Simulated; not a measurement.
CoSi (P2_13), relaxed and computed with several functionals (plane waves, PAW).

| functional | a (Å) | ΔH_f (eV/atom) | B₀ by P(V) fit (GPa) |
|---|---|---|---|
| r²SCAN | 4.383 | -0.48 | 244 |
| PBE | 4.431 | -0.60 | 217 |
| PBEsol | 4.386 | -0.73 | 240 |

All cells were relaxed under the symmetry of their starts (and spin orders); stability against distortions was not tested throughout. Named crystals with no word on spin ran without spin polarisation.

Potentials: the earlier of the program's two PAW sets. The files were generated under PBE; for other functionals the program regenerates the frozen cores, and for LDA and PBEsol the local potential too.

The program is a plane-wave DFT code.

Formation energies count from the lowest solids of the elements computed at the same level, not from gases.
